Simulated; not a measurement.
C as a nine-layer polytype of diamond (every atom bonded to four others; not rhombohedral graphite) in space group R-3m (No. 166; C on 6c, C on 6c, C on 6c) at seven volumes, the unnamed program at the r²SCAN level (PAW), shape and atoms relaxed at each. One row is withheld.

```
V (Å³/atom)  P (GPa)  gap on the k-mesh (eV)
-----------  -------  ----------------------
5.141          50.48                    4.84
5.311          31.24                    4.90
5.480          14.52                    4.81
5.650           0.00                    4.73
5.819         -12.63                    4.65
5.989         -23.60                    4.57
6.158              ?                       ?
```

Task: Fit the shown pressures and predict the withheld one.

Result: P = (3/2)B₀(x^(7/2) − x^(5/2))[1 + (3/4)(B′ − 4)(x − 1)] with x = (V₀/V)^(2/3). Least squares on the six rows gives V₀ = 5.650 Å³/atom, B₀ = 451 GPa, B′ = 3.65. At V = 6.158, x = 0.9442 and P = -33.17 GPa. The run itself gave -33.13 GPa.

Task: Do the same for the gap.

Result: A parabola in y = ln(V/V₀) gives E_g = 4.75 + (-2.5)y + (-14)y² eV; at y = 0.0861 that is 4.43 eV. The run gave 4.49 eV, so one smooth curve does not hold; the edges may move to other bands or points.

The start of the workflow was typed in or built on a structure type; the Crystallography Open Database files this formula in space group No. 166, but the cells were not matched. It is not the phase usual at ambient conditions (space group No. 194, 227). Symmetry was held in the r²SCAN relaxation; its stability against distortions is not shown here.

Potentials: the later of the program's two PAW sets.
